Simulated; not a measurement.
Input file for the program:

Input:
```yaml
crystal:
  lattice:
    - [0.0, 2.6920099121, 2.6920099121]
    - [2.6920099121, 0.0, 2.6920099121]
    - [2.6920099121, 2.6920099121, 0.0]
  atoms:
    - { symbol: Cd, position: [0.0, 0.0, 0.0] }
    - { symbol: F, position: [0.25, 0.25, 0.25] }
    - { symbol: F, position: [0.75, 0.75, 0.75] }
kpoints:
  mp_grid: { grid: [9, 9, 9] }
basis: { xc_grid: 2 }
hamiltonian:
  xc: pbesol
  pseudopotentials: { paw: { folder: ./paw }, kind: paw }
scf:
  occupations: { method: gaussian, width: 0.01 }
relax:
  f_tol: 0.002
  max_steps: 60
  cell: { stress_tol: 0.015 }
output: { eigenvalues: true }
```

Output (shortened):

```
Pseudopotential: Cd, paw, valence charge 20
Pseudopotential: F, paw, valence charge 7
Functional definition: PBEsol
Crystal: 3 atoms, lattice volume = 39.018 Å³
Basis set: ecut = 420 eV, 749 PW (Γ), exchange–correlation on 54×54×54 points (8 copies of the dense FFT grid, shifted against one another)
Bands: 21, of which v1, the nominal top of the filled ones, is band 17 counted from 1 (16 counted from 0)
Symmetry: 48 space group operations
Space group: Fm-3m (ITA 225), of the structure as read, at distance tolerance 3.4e-5 Å
k-points: 35 of 729
SCF iter   1: F=—  HF=-9791.485794 eV  |F-HF|=—  |Δ(HF+E_count)|=         —  Δρ=2.26e-1  dr2=1.71e1  ethr=3.10e-3  ⟨swp⟩=5.0  Hψ=3229  notcnv=0
preconditioner: auto → none
SCF iter   2: F=—  HF=-9787.517188 eV  |F-HF|=—  |Δ(HF+E_count)|=    3.97e0  Δρ=1.47e-1  dr2=5.22e0  ethr=3.10e-3  ⟨swp⟩=4.0  Hψ=2219  notcnv=0
SCF iter   3: F=—  HF=-9785.929945 eV  |F-HF|=—  |Δ(HF+E_count)|=    1.59e0  Δρ=2.10e-2  dr2=8.19e-2  ethr=3.10e-3  ⟨swp⟩=3.0  Hψ=1671  notcnv=0
SCF iter   4: F=—  HF=-9785.934093 eV  |F-HF|=—  |Δ(HF+E_count)|=   4.15e-3  Δρ=5.56e-3  dr2=3.81e-3  ethr=2.41e-4  ⟨swp⟩=3.2  Hψ=1751  notcnv=0
SCF iter   5: F=—  HF=-9785.937521 eV  |F-HF|=—  |Δ(HF+E_count)|=   3.43e-3  Δρ=7.55e-4  dr2=1.70e-4  ethr=1.12e-5  ⟨swp⟩=2.5  Hψ=1488  notcnv=0
SCF iter   6: F=—  HF=-9785.937588 eV  |F-HF|=—  |Δ(HF+E_count)|=   6.64e-5  Δρ=4.32e-4  dr2=5.09e-5  ethr=5.00e-7  ⟨swp⟩=2.0  Hψ=1338  notcnv=0
SCF iter   7: F=—  HF=-9785.937619 eV  |F-HF|=—  |Δ(HF+E_count)|=   3.10e-5  Δρ=1.02e-4  dr2=3.19e-6  ethr=1.50e-7  ⟨swp⟩=2.7  Hψ=1207  notcnv=0
SCF iter   8: F=-9785.937618 eV  HF=-9785.937618 eV  |F-HF|=5.24e-8  |Δ(HF+E_count)|=   8.57e-7  Δρ=1.56e-5  dr2=7.56e-8  ethr=2.94e-10  ⟨swp⟩=3.1  Hψ=3127  notcnv=0
SCF 1 converged in 8 iterations: F = -9785.937618 eV  dr2 = 7.56e-8
relax step   1: F+E_penalty+E_count = -9785.93761772 eV  Δ(F+E_penalty+E_count) = +0.000e0 eV  max|allowed force component| = 8.481e-18 eV/Å  Δτ_max = 0.0000 Å  P = -0.003 GPa  Ω = 39.018 Å³  (8 SCF iters, dr2 threshold 1.00e-7 eV, accepted)
Crystal: 3 atoms, lattice volume = 39.018 Å³
iter 1 solved again at ethr=1.50e-8 eV; its pass at ethr=3.10e-3 eV (dr2=5.09e-6 eV) is discarded
SCF iter   1: F=—  HF=-9785.937597 eV  |F-HF|=—  |Δ(HF+E_count)|=         —  Δρ=1.74e-5  dr2=9.24e-8  ethr=1.50e-8  ⟨swp⟩=3.0  Hψ=5127  notcnv=0
preconditioner: auto → none
SCF iter   2: F=—  HF=-9785.937618 eV  |F-HF|=—  |Δ(HF+E_count)|=   2.11e-5  Δρ=1.05e-5  dr2=1.90e-8  ethr=2.72e-10  ⟨swp⟩=2.0  Hψ=1190  notcnv=0
SCF iter   3: F=—  HF=-9785.937618 eV  |F-HF|=—  |Δ(HF+E_count)|=   5.42e-9  Δρ=1.98e-6  dr2=9.21e-10  ethr=5.58e-11  ⟨swp⟩=2.0  Hψ=1186  notcnv=0
SCF iter   4: F=—  HF=-9785.937618 eV  |F-HF|=—  |Δ(HF+E_count)|=  2.73e-11  Δρ=9.66e-7  dr2=1.95e-10  ethr=2.71e-12  ⟨swp⟩=2.1  Hψ=1021  notcnv=0
SCF iter   5: F=—  HF=-9785.937618 eV  |F-HF|=—  |Δ(HF+E_count)|=  1.82e-12  Δρ=1.94e-7  dr2=9.27e-12  ethr=1.00e-12  ⟨swp⟩=2.1  Hψ=1260  notcnv=0
SCF iter   6: F=-9785.937618 eV  HF=-9785.937618 eV  |F-HF|=3.64e-12  |Δ(HF+E_count)|=    0.00e0  Δρ=3.05e-8  dr2=2.30e-13  ethr=1.00e-12  ⟨swp⟩=4.9  Hψ=2631  notcnv=0
SCF 2 converged in 6 iterations: F = -9785.937618 eV  dr2 = 2.30e-13
relax step   2: F+E_penalty+E_count = -9785.93761776 eV  Δ(F+E_penalty+E_count) = -3.343e-8 eV  max|allowed force component| = 5.397e-18 eV/Å  Δτ_max = 0.0000 Å  P = -0.002 GPa  Ω = 39.018 Å³  stress off target by 2.32e-3 GPa  SCF on the basis re-selected at …
basis re-selected at this cell: Δ(F+E_penalty+E_count) = -3.343e-8 eV, ΔP = +0.000 GPa vs the last step
the relaxation is at rest under the 48 symmetry operations that the run kept from its start: a minimum is not shown …
SCF converged after 6 iterations
Free energy (F): -9785.937618 eV
Harris-Foulkes:  -9785.937618 eV  (|F-HF|=3.64e-12)
Internal energy: -9785.937618 eV  (E = F + TS)
E sigma→0 (E₀):  -9785.937618 eV
Fermi energy:    7.787827 eV
--- Per-component energies (eV) ---
  E_band       = -483.338934
  E_kinetic    = 834.405992
  E_local      = -4259.619556  (includes V_loc(G=0)·N_el)
  E_nonlocal   = 302.110680
  E_hartree    = 1867.989021
  E_xc         = -305.788398
  E_vxc        = -389.629529  (∫ρ·V_xc dr)
  E_paw        = -4428.802803  (= ΣΔE_a)
  E_vpaw       = -706.586408  (= ΣTr[D̂ρ^β])
  E_aug_tail   = 0.001869  (compensation charges beyond the density's cutoff)
  E_ewald      = -3796.661269
  E_core_change = 0.426846  (= ΣΔE_core)
  E_smearing   =  0.000000  (= −TS)
  E_closure    = 0.000000  (closes the sum)
  Σ components = -9785.937618   (vs F -9785.937618, Δ=0.00e0)
  [band-id]    e_kinetic+e_local+e_nonlocal+2·e_hartree+e_vxc+e_vpaw+e_augmentation_tail = -483.338910   (vs E_band -483.338934, Δ=2.46e-5)
--- Forces (eV/Å), atoms counted from 1 ---
  atom   1  Cd     0.00000000     0.00000000     0.00000000
  atom   2  F      0.00000000     0.00000000     0.00000000
  atom   3  F      0.00000000     0.00000000     0.00000000
  max |Σ_I F_I| component: 1.16e-17 eV/Å
--- Stress (GPa, compression-positive) ---
       -0.002323       0.000000       0.000000
        0.000000      -0.002323       0.000000
        0.000000       0.000000      -0.002323
  P = ⅓ Tr σ = -0.0023 GPa (-0.023 kbar)
--- Band table (eV; the first three rows and the last of 35) ---
  k-point 0: bands = ["-91.9227", "-53.0529", "-53.0529", "-53.0529", "-14.3906", "-13.2537", "0.7030", "0.7030", "0.7030", "1.9623", "1.9623", "5.3269", "5.3269", "5.3269", "5.8467", "5.8467", "5.8467", "9.2727", "18.8481", "18.8481", "18.8481"]
  k-point 1: bands = ["-91.9227", "-53.0532", "-53.0529", "-53.0529", "-14.3498", "-13.2898", "0.7513", "0.7513", "0.8373", "1.9466", "1.9466", "4.9257", "5.2454", "5.2454", "5.7635", "5.8524", "5.8524", "9.7496", "18.2581", "19.0340", "19.0340"]
  k-point 2: bands = ["-91.9227", "-53.0539", "-53.0530", "-53.0530", "-14.2368", "-13.3896", "0.8701", "0.8701", "1.2080", "1.9260", "1.9260", "4.2519", "5.0129", "5.0129", "5.3405", "5.8777", "5.8777", "10.8618", "17.2172", "19.5318", "19.5318"]
  k-point 34: bands = ["-91.9226", "-53.0548", "-53.0545", "-53.0538", "-13.8091", "-13.7398", "1.2612", "1.6244", "1.6443", "1.8741", "1.9369", "2.8245", "3.7595", "4.5224", "5.0048", "5.7295", "6.3029", "14.2196", "16.9859", "18.2987", "18.3554"]
--- Relaxed structure (1 steps of the walk, 1 accepted, 1 SCFs on fresh bases) ---
  F+E_penalty+E_count = -9785.93761776 eV   max|allowed force component| = 5.397e-18 eV/Å   (the final SCF, on the basis selected at the relaxed cell)
  cell:  # Å, volume = 39.0175 Å³
    - [0.0, 2.6920099121, 2.6920099121]
    - [2.6920099121, 0.0, 2.6920099121]
    - [2.6920099121, 2.6920099121, 0.0]
  atoms:
    - { symbol: Cd, position: [0.0, 0.0, 0.0] }
    - { symbol: F, position: [0.24999999999999997, 0.24999999999999997, 0.24999999999999997] }
    - { symbol: F, position: [0.75, 0.75, 0.75] }
```

Cost: very roughly 8 core-seconds on shared cores.

The PBEsol relaxation kept the symmetry of its start. Spin–orbit coupling is left out wherever it is not named.

Potentials: the earlier of the program's two PAW sets. The files were generated under PBE; for other functionals the program regenerates the frozen cores, and for LDA and PBEsol the local potential too.

The program is a plane-wave DFT code.
